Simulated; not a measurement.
ZnF$_{2}$ (rutile, space group No. 136) under volume change, the unnamed program at the r²SCAN level (PAW), shape and atoms relaxed at each volume.

| V (Å³/atom) | E − E(relaxed) (meV/atom) | P (GPa) | gap on the k-mesh (eV) |
|---|---|---|---|
| 10.490 | ___ | ___ | ___ |
| 10.836 | ___ | ___ | ___ |
| 11.182 | 4.0 | 3.82 | 4.30 |
| 11.528 | 0.0 | 0.00 | 4.28 |
| 11.874 | 3.5 | -3.15 | 4.27 |
| 12.220 | 13.2 | -5.70 | 4.27 |
| 12.565 | 27.7 | -7.70 | 4.24 |

Task: Some entries are withheld; supply them.

Result: 
- 10.490, E − E(relaxed) (meV/atom): 40.8
- 10.490, P (GPa): 13.79
- 10.490, gap on the k-mesh (eV): 4.39
- 10.836, E − E(relaxed) (meV/atom): 17.0
- 10.836, P (GPa): 8.38
- 10.836, gap on the k-mesh (eV): 4.34

Task: What does a third-order Birch–Murnaghan fit give for V₀, B₀ and B′?

Result: V₀ = 11.53 Å³/atom, B₀ = 114 GPa, B′ = 5.4.

Task: How does the gap respond to pressure on average, from a straight-line fit of the gap against ln V over all seven volumes?

Result: dE_g/d ln V ≈ -0.7 eV, so dE_g/dP = −(dE_g/d ln V)/B₀ ≈ 6.4 meV/GPa (for the gap sampled on this mesh; an average over the whole range, as the slope is steeper under compression than near equilibrium).

Space group P4_2/mnm (rutile). The r²SCAN relaxation kept the symmetry of its start.

Potentials: the later of the program's two PAW sets.
